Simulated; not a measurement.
ScPt3 (I4/mmm), relaxed with PBEsol (plane waves, PAW): a = b = 3.943 Å, c = 8.062 Å, α = β = γ = 90.00°.

| Property | Value |
|---|---|
| ΔH_f (eV/atom) | -0.91 |

### Question
The same phase is relaxed and computed with r²SCAN in the same code. What are the cell and these values now?

### Answer
a = 3.965 Å, b = 3.965 Å, c = 8.148 Å, α = 90.00°, β = 90.00°, γ = 90.00°.

ΔH_f (eV/atom): -0.97

Constructed cells (a structure type filled with these elements, in neither database checked): ScPt3, I4/mmm (Pt on 2b, Pt on 4d, Sc on 2a). All cells were relaxed under the symmetry of their starts (and spin orders); stability against distortions was not tested throughout. Rows with no word on spin ran without spin polarisation. Spin–orbit coupling is left out wherever it is not named.

Potentials: the earlier of the program's two PAW sets. The files were generated under PBE; for other functionals the program regenerates the frozen cores, and for LDA and PBEsol the local potential too.

The program is a plane-wave DFT code.

Formation energies count from the lowest solids of the elements computed at the same level, not from gases.
